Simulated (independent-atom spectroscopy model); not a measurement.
## Ion backscattering of KMg₂P₂O₈

Material: KMg₂P₂O₈, density 2.098 g/cm³ (from a DFT-relaxed cell). Calculated for a thin film: kinematic factor at the mean atomic weight, Rutherford cross section in the laboratory frame with L'Ecuyer screening, area = atoms × cross section. Energy loss, isotope splitting and nuclear resonances are left out, resolution is ideal, and atoms about as light as the ion give no peak.

Conditions: 0.1 MeV ¹H ions, scattering angle 160°.

```
energy (keV)  assignment  relative intensity  kinematic factor  cross section (b/sr)
        78.3           O               100.0            0.7830                  8.68
        85.1          Mg                56.2            0.8514                  19.5
        88.1           P                87.4            0.8814                  30.4
        90.5           K                69.7            0.9049                  48.4
```

Task: How do the shares of the listed intensity compare with the atomic fractions?

Result: O: 31.9 % of the intensity, 61.5 % of the atoms; P: 27.9 % of the intensity, 15.4 % of the atoms; K: 22.3 % of the intensity, 7.7 % of the atoms; Mg: 17.9 % of the intensity, 15.4 % of the atoms. The Rutherford cross section grows roughly as Z².
